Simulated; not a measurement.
Sn:
```
Sn
1.0
    3.28905     0.00000     0.00000
   -1.64452     2.84840     0.00000
    0.00000     0.00000     5.60139
Sn
2
Direct
  0.33333   0.66667   0.75000
  0.66667   0.33333   0.25000
```

Relaxed with PBEsol. Special points in fractions of this cell's reciprocal vectors: Γ (0.000, 0.000, 0.000); M (0.500, 0.000, 0.000); K (0.333, 0.333, 0.000); A (0.000, 0.000, 0.500); L (0.500, 0.000, 0.500); H (0.333, 0.333, 0.500).

Q: List the band energies nearest the Fermi level at these points for PBEsol with spin–orbit coupling (plane waves, PAW).

A: In eV from the Fermi level; about four levels below and three above (degenerate sets whole), none deeper than 8.9 eV; points with the same levels are listed once.

```tsv
k	below	above
Γ	-7.33 -7.33 -4.97 -4.97	6.07 6.07 6.70 6.70
M	-1.92 -1.92 -0.85 -0.85	1.14 1.14 2.43 2.43
K	-0.76 -0.76 -0.46 -0.46	0.11 0.11 0.84 0.84
A	–	0.39 0.39 0.39 0.39
L	-4.29 -4.29 -4.29 -4.29	3.39 3.39 3.39 3.39
H	-2.22 -2.22 -1.96 -1.96	4.72 4.72 4.85 4.85
```

Space group P6_3/mmc (hcp (Mg type)). The start of the workflow was typed in or built on a structure type; neither database checked (COD, Materials Project) lists it. It is not the phase usual at ambient conditions (space group No. 141). The cell was relaxed with PBEsol under the symmetry of its start; of distortions, only those at the zone centre were tested.

Potentials: the earlier of the program's two PAW sets. The files were generated under PBE; for other functionals the program regenerates the frozen cores, and for LDA and PBEsol the local potential too.
